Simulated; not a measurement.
BeTe (NiAs type, P6_3/mmc) at seven volumes, the unnamed program at the PBEsol level (PAW), shape and atoms relaxed at each. One row is withheld.

```csv
V (Å³/atom),P (GPa)
17.017,8.34
17.578,5.12
18.139,2.36
18.700,0.00
19.261,-2.02
19.822,?
20.383,-5.25
```

Question: Fit the shown pressures and predict the withheld one.

Answer: Third-order Birch–Murnaghan: P = (3/2)B₀(x^(7/2) − x^(5/2))[1 + (3/4)(B′ − 4)(x − 1)] with x = (V₀/V)^(2/3). Least squares on the six rows gives V₀ = 18.700 Å³/atom, B₀ = 72.76 GPa, B′ = 4.13. At V = 19.822, x = 0.9619 and P = -3.76 GPa. The run itself gave -3.75 GPa.

This is a known high-pressure phase of the composition, computed here at zero pressure and temperature. The PBEsol relaxation kept the symmetry of its start. At this level the phase is dynamically unstable (imaginary phonons). Scalar-relativistic: spin–orbit coupling is off unless named, which matters more the heavier the elements.

Potentials: the earlier of the program's two PAW sets. The files were generated under PBE; for other functionals the program regenerates the frozen cores, and for LDA and PBEsol the local potential too.
